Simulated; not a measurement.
ZnS (NiAs type, P6_3/mmc), a = 3.565 Å, b = 3.565 Å, c = 5.816 Å, α = 90.00°, β = 90.00°, γ = 120.00°.

This is the PBEsol-relaxed structure.

All from PBEsol in a plane-wave PAW code, unless another level is named.

Predict the Born charges (a third of the trace).

Zn +2.98, S -2.98 e.

Give the static dielectric constant ε0 (ions relaxed, cell fixed).

36.5 (xx = yy), 131 (zz).

The start of the workflow was typed in or built on a structure type; neither database checked (COD, Materials Project) lists it. It is not the phase usual at ambient conditions (space group No. 186, 216). Symmetry was held in the PBEsol relaxation; phonons on a q-mesh show weakly imaginary modes.

Potentials: the earlier of the program's two PAW sets. The files were generated under PBE; for other functionals the program regenerates the frozen cores, and for LDA and PBEsol the local potential too.
